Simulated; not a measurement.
## Ce, first-principles data

Ce:
```
Ce
1.0
    0.00000     2.31925     2.31925
    2.31925     0.00000     2.31925
    2.31925     2.31925     0.00000
Ce
1
Direct
  0.00000   0.00000   0.00000
```

Space group Fm-3m (No. 225), fcc (Cu type); conventional cell a = 4.639 Å, b = 4.639 Å, c = 4.639 Å, α = 90.00°, β = 90.00°, γ = 90.00°.

Method: r²SCAN+D4 in a plane-wave PAW code. The cell and atoms are relaxed at this level. Other levels are named where they apply.

Cell and energy:

```yaml
volume_per_atom: 24.95 Å³
density: 9.33 g/cm³
```

Electronic structure:

```yaml
electronic_character: metallic (no gap)
Density of states at the Fermi level: 1.3 states/eV per atom (mean over ±0.08 eV)
```

Magnetism:

```yaml
magnetic_order: non-magnetic (starting moments vanished)
```

Its a lies over 2 % below tabulated measurements, which for a 4f metal can also mean another valence state (as α- against γ-cerium).

The cell was relaxed with r²SCAN+D4 under the symmetry of its start. The workflow began spin-polarised and lost its moments. The volume lies over 15 % below that of the usual cell of this phase: another minimum, or an error of the functional. The 4f shell is in the valence. No Hubbard U is applied. The pairwise dispersion correction was not fitted to metals. Spin–orbit coupling is left out wherever it is not named.

Potentials: the earlier of the program's two PAW sets. The files were generated under PBE; for other functionals the program regenerates the frozen cores, and for LDA and PBEsol the local potential too.
